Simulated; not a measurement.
# Screening candidate structures of Zn2Cd3Se

Level of theory: DFT PBE, scalar-relativistic, plane waves, PAW. Each cell gets a short relaxation within its symmetry: 420 eV, a coarse mesh through Γ, smearing of 0.2 eV, at most 16 steps to 0.08 eV/Å and 0.8 GPa. No spin polarisation. Energies are free energies per atom, good to about 0.1 eV/atom between metallic cells, end volumes are rough, and groups of ends are read at 0.1 Å.

The candidates are structure types from databases with the species swapped, cells proposed by chemical analogy and random cells on Wyckoff sites, with guessed sizes.

```csv
#,made from,sites,V start (Å³/atom)
1,random sites (P-62m),Zn 2e; Cd 3g; Se 1a,20.9
2,random sites (P4/mmm),"Zn 2g; Cd 2e, 1a; Se 1d",21.8
3,random sites (P6/mmm),Zn 2e; Cd 3f; Se 1b,23.0
4,random sites (P4mm),"Zn 1b, 1b; Cd 2c, 1b; Se 1a",24.4
5,random sites (P6/mmm),"Zn 2e; Cd 2d, 1b; Se 1a",20.9
6,CaSm2S3 cell (P-3m1),"Zn 2d; Cd 2d, 1b; Se 1a",19.7
7,random sites (P6/mmm),Zn 2c; Cd 3f; Se 1a,24.9
8,random sites (P6/mmm),Zn 2e; Cd 3g; Se 1a,24.2
9,EuAl3Ag2 cell (P6/mmm),Zn 2c; Cd 3g; Se 1a,21.5
10,proposed by analogy (R-3m),Zn 6c; Cd 9d; Se 3a,20.6
11,Al3Ni2Pt cell (P4/mmm),"Zn 2g; Cd 2h, 1d; Se 1a",20.3
12,random sites (P6/mmm),"Zn 2e; Cd 2c, 1a; Se 1b",21.8
13,random sites (P6/mmm),"Zn 2e; Cd 2c, 1b; Se 1a",23.7
14,random sites (P4mm),"Zn 2c; Cd 1a, 2c; Se 1b",23.7
15,random sites (P6/mmm),"Zn 2d; Cd 2c, 1b; Se 1a",26.4
16,NaSn2Pd3 cell (P6mm),Zn 2b; Cd 3c; Se 1a,21.9
17,Hf2SiAs3 cell (P-4m2),"Zn 2g; Cd 2g, 1a; Se 1b",18.5
18,NdB2Ir3 cell (P6/mmm),Zn 2d; Cd 3f; Se 1b,20.5
19,proposed by analogy (P-4m2),"Zn 2g; Cd 2g, 1c; Se 1a",20.6
20,random sites (P-6m2),"Zn 1b, 1e; Cd 1f, 2g; Se 1a",23.3
21,proposed by analogy (P6/mmm),Zn 2c; Cd 3g; Se 1a,20.6
22,Sr2Al3Ge cell (P-6m2),"Zn 2h; Cd 1f, 1a, 1b; Se 1e",27.7
23,random sites (P4mm),"Zn 2c; Cd 1b, 2c; Se 1b",24.6
```

**Question.** Rank the ends, and say which starts fall together.

**Answer.** The lowest end has space group P-4m2 (No. 115) and 23.8 Å³/atom; only candidate 19 reaches it. The lowest start before relaxing, candidate 11, ends close behind. 5 other ends lie within 0.1 eV/atom of it, so the top isn't resolved yet.

| # | E start (eV/atom) | E end (eV/atom) | end group | V end (Å³/atom) | finished | same end as |
| --- | --- | --- | --- | --- | --- | --- |
| 19 | 0.21 | 0.00 | P-4m2 | 23.8 | yes | - |
| 6 | 0.13 | 0.00 | P-3m1 | 22.3 | yes | - |
| 14 | 0.26 | 0.05 | P4mm | 22.3 | yes | - |
| 17 | 0.25 | 0.06 | P-4m2 | 21.7 | yes | - |
| 11 | 0.09 | 0.08 | P4/mmm | 20.9 | yes | - |
| 23 | 1.44 | 0.09 | P4mm | 27.3 | stopped early | - |
| 3 | 2.83 | 0.14 | P6/mmm | 33.4 | yes | - |
| 16 | 0.16 | 0.14 | P6/mmm | 23.8 | yes | - |
| 22 | 0.33 | 0.15 | P-6m2 | 22.6 | yes | - |
| 1 | 2.87 | 0.16 | P6/mmm | 33.1 | yes | 3 |
| 8 | 0.95 | 0.16 | P6/mmm | 32.7 | yes | 3 |
| 15 | 0.22 | 0.17 | P6/mmm | 22.6 | yes | - |
| 4 | 1.47 | 0.18 | P4mm | 26.9 | yes | - |
| 10 | 0.28 | 0.21 | R-3m | 23.7 | yes | - |
| 21 | 0.25 | 0.21 | P6/mmm | 22.7 | yes | - |
| 9 | 0.23 | 0.22 | P6/mmm | 22.8 | yes | 21 |
| 20 | 2.75 | 0.22 | P-6m2 | 32.1 | yes | - |
| 2 | 1.94 | 0.23 | P4/mmm | 39.9 | yes | - |
| 5 | 2.32 | 0.25 | P6/mmm | 37.6 | yes | - |
| 12 | 3.05 | 0.27 | P6/mmm | 36.7 | yes | 5 |
| 18 | 0.40 | 0.29 | P6/mmm | 24.2 | yes | - |
| 13 | 1.75 | 0.49 | P6/mmm | 48.0 | yes | - |
| 7 | 6.34 | 0.79 | P6/mmm | 26.0 | stopped early | - |

Energies count from the lowest end; groups are read at 0.1 Å. Cells stopped early, at the step cap or the time limit, are upper bounds. Ends are matched loosely, so a merged end can be a slightly distorted copy, and ends listed apart can be strained forms of one structure.

The runs shown took about 25 CPU minutes on AMD EPYC 7R43 64-Core Processor (Zen 3), a shared host. Some candidate types were left out of the draw beforehand, so a known form may be missing.
